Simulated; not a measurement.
AgI:
```yaml
crystal:
  lattice:
    - [4.65065, 0.00000, 0.00000]
    - [-2.32532, 4.02758, 0.00000]
    - [0.00000, 0.00000, 7.59731]
  atoms:
    - { symbol: I, position: [0.33333, 0.66667, 0.00255] }
    - { symbol: I, position: [0.66667, 0.33333, 0.50255] }
    - { symbol: Ag, position: [0.33333, 0.66667, 0.62745] }
    - { symbol: Ag, position: [0.66667, 0.33333, 0.12745] }
```

This is the r²SCAN-relaxed structure. Cartesian axes are those of the cell as given.

Problem. All from DFT-r²SCAN with PAW potentials, unless another level is named. Give the hole effective mass with spin–orbit coupling.

Solution. 0.33, 0.33, 1.4 mₑ (principal values).

Problem. Next, the gap with spin–orbit coupling?

Solution. 1.64 eV.

Problem. Give the hole effective mass, band 2 of 2 at the edge.

Solution. 0.23 along x, 1.5 along z (mₑ).

Problem. Predict the formation energy from the elements (no fitted shifts).

Solution. -30 kJ/mol of atoms.

Problem. Next, the weight of the conduction-edge state by species (Voronoi cells)?

Solution. Ag 67 %, I 33 %.

Problem. Next, the weight of the valence-edge state by species (Voronoi cells)?

Solution. I 60 %, Ag 40 %.

Space group P6_3mc (wurtzite). Symmetry was held in the r²SCAN relaxation; of distortions, only those at the zone centre were tested. No spin polarisation was allowed. The references are the lowest solids computed at this level, not always the standard phases. Spin–orbit coupling is left out wherever it is not named.

Potentials: the later of the program's two PAW sets.
